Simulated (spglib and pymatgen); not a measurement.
```cif
data_Se2Ta4
_chemical_formula_sum 'Ta4 Se2'
_space_group_name_H-M_alt 'P4/nmm :1'
_space_group_IT_number 129
_space_group_name_Hall 'P 4ab 2ab -1ab'
_cell_length_a 3.38259
_cell_length_b 3.38259
_cell_length_c 10.23734
_cell_angle_alpha 90.000
_cell_angle_beta 90.000
_cell_angle_gamma 90.000
loop_
_space_group_symop_operation_xyz
  'x, y, z'
  '-y+1/2, x+1/2, z'
  '-x, -y, z'
  'y+1/2, -x+1/2, z'
  'x+1/2, -y+1/2, -z'
  '-y, -x, -z'
  '-x+1/2, y+1/2, -z'
  'y, x, -z'
  '-x+1/2, -y+1/2, -z'
  'y, -x, -z'
  'x+1/2, y+1/2, -z'
  '-y, x, -z'
  '-x, y, z'
  'y+1/2, x+1/2, z'
  'x, -y, z'
  '-y+1/2, -x+1/2, z'
loop_
_atom_site_label
_atom_site_type_symbol
_atom_site_symmetry_multiplicity
_atom_site_Wyckoff_symbol
_atom_site_fract_x
_atom_site_fract_y
_atom_site_fract_z
_atom_site_occupancy
Ta1 Ta 2 c 0.00000 0.50000 0.23317 1
Ta2 Ta 2 c 0.50000 0.00000 0.07434 1
Se1 Se 2 c 0.50000 0.00000 0.35219 1
```

Question: Decompose the zone-centre vibrations into irreducible representations and say which are IR or Raman active.

Answer: Point group 4/mmm, 6 atoms in the primitive cell, 18 modes. Γ = 3A1g + 3Eg + 3A2u + 3Eu. Acoustic: A2u + Eu. IR active: 2A2u + 2Eu. Raman active: 3A1g + 3Eg. Silent: none. (Labels as in phonopy's character tables, standard setting.)

Coordinates from mp-8732 of the Materials Project (computed, not measured). Analysis: spglib and pymatgen, 0.01 Å.
